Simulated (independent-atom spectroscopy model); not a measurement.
## X-ray reflectivity of Sn / Si

Calculated: specular X-ray reflectivity by Parratt recursion with Névot-Croce roughness and Henke factors; no beam divergence or background; θ is the grazing angle of incidence, not 2θ. Photon energy 8047.8 eV; layers from the top.

```csv
layer,density (g/cm³),thickness (nm),roughness of its top (nm)
Sn,6.94,41.2,0.91
Si,2.33,substrate,0.48
```

| θ (°) | log₁₀ R |
| --- | --- |
| 0.07 | -0.02 |
| 0.09 | -0.03 |
| 0.11 | -0.03 |
| 0.13 | -0.04 |
| 0.15 | -0.05 |
| 0.17 | -0.06 |
| 0.19 | -0.06 |
| 0.21 | -0.07 |
| 0.23 | -0.09 |
| 0.25 | -0.10 |
| 0.27 | -0.12 |
| 0.29 | -0.14 |
| 0.31 | -0.18 |
| 0.33 | -0.25 |
| 0.35 | -0.40 |
| 0.37 | -0.65 |
| 0.39 | -0.83 |
| 0.41 | -1.17 |
| 0.43 | -1.16 |
| 0.45 | -1.26 |
| 0.47 | -1.66 |
| 0.49 | -1.67 |
| 0.51 | -1.54 |
| 0.53 | -1.74 |
| 0.55 | -2.21 |
| 0.57 | -2.10 |
| 0.59 | -1.90 |
| 0.61 | -2.03 |
| 0.63 | -2.51 |
| 0.65 | -2.67 |
| 0.67 | -2.29 |
| 0.69 | -2.25 |
| 0.71 | -2.55 |
| 0.73 | -3.20 |
| 0.75 | -2.87 |
| 0.77 | -2.55 |
| 0.79 | -2.61 |
| 0.81 | -3.03 |
| 0.83 | -3.73 |
| 0.85 | -3.10 |
| 0.87 | -2.83 |
| 0.89 | -2.93 |
| 0.91 | -3.44 |
| 0.93 | -4.22 |
| 0.95 | -3.37 |
| 0.97 | -3.11 |
| 0.99 | -3.22 |
| 1.01 | -3.76 |
| 1.03 | -4.79 |
| 1.05 | -3.66 |

The reflectivity stays below one half from 0.35° on. Away from its ends the grid shows 7 minima deeper than 0.02 in log₁₀ R, and log₁₀ R is -3.7 at 1.05°.
